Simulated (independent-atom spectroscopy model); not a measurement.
**X-ray reflectivity of Cr / SrTiO₃**

Calculated: specular X-ray reflectivity by Parratt recursion with Névot-Croce roughness and Henke factors; no beam divergence or background; θ is the grazing angle of incidence, not 2θ. Photon energy 17479.3 eV; layers from the top.

```tsv
layer	density (g/cm³)	thickness (nm)	roughness of its top (nm)
Cr	6.15	31.6	0.76
SrTiO₃	5.12	substrate	0.59
```

(θ (°), log₁₀ R): (0.060, -0.01), (0.070, -0.01), (0.080, -0.01), (0.090, -0.02), (0.100, -0.02), (0.110, -0.02), (0.120, -0.03), (0.130, -0.03), (0.140, -0.04), (0.150, -0.06), (0.160, -0.16), (0.170, -0.77), (0.180, -0.83), (0.190, -0.94), (0.200, -1.39), (0.210, -1.54), (0.220, -1.42), (0.230, -1.50), (0.240, -1.80), (0.250, -2.09), (0.260, -2.02), (0.270, -1.93), (0.280, -2.01), (0.290, -2.26), (0.300, -2.54), (0.310, -2.53), (0.320, -2.41), (0.330, -2.40), (0.340, -2.55), (0.350, -2.83), (0.360, -3.01), (0.370, -2.91), (0.380, -2.80), (0.390, -2.83), (0.400, -3.01), (0.410, -3.29), (0.420, -3.42), (0.430, -3.28), (0.440, -3.18), (0.450, -3.21), (0.460, -3.39), (0.470, -3.68), (0.480, -3.81), (0.490, -3.66), (0.500, -3.55), (0.510, -3.57), (0.520, -3.74), (0.530, -4.03), (0.540, -4.20), (0.550, -4.05)

The reflectivity stays below one half from 0.17° on. Away from its ends the grid shows 7 minima deeper than 0.02 in log₁₀ R, and log₁₀ R is -4.1 at 0.55°.
